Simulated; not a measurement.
Nb₂OTe₂:
```xyz
5
Lattice="4.1657 0.0000 0.0000 0.0000 4.1657 0.0000 0.0000 0.0000 34.0000" Properties=species:S:1:pos:R:3 pbc="T T F"
O      0.0000     0.0000    17.0000
Nb     2.0829     0.0000    17.0000
Nb     0.0000     2.0829    17.0000
Te     2.0829     2.0829    19.0494
Te     2.0829     2.0829    14.9506
```
The layer is periodic in x and y and isolated along z.

Relaxed with PBE.

Problem. All from DFT-PBE with PAW potentials, unless another level is named. Give the dynamical stability at Γ.

Solution. unstable, down to 80i cm⁻¹.

Problem. What about the highest zone-centre frequency?

Solution. 517 cm^-1.

Space group P4/mmm (V2Se2O-type). The layer was typed in or built on a layer type; whether it exists free-standing was not checked. Symmetry was held in the PBE relaxation. The workflow began spin-polarised and lost its moments. As this level gives no gap, phonon frequencies hold no LO–TO term and depend on the k-mesh and smearing (Fermi–Dirac, 0.1 eV here). Scalar-relativistic: spin–orbit coupling is off unless named, which matters more the heavier the elements.

Potentials: the later of the program's two PAW sets.
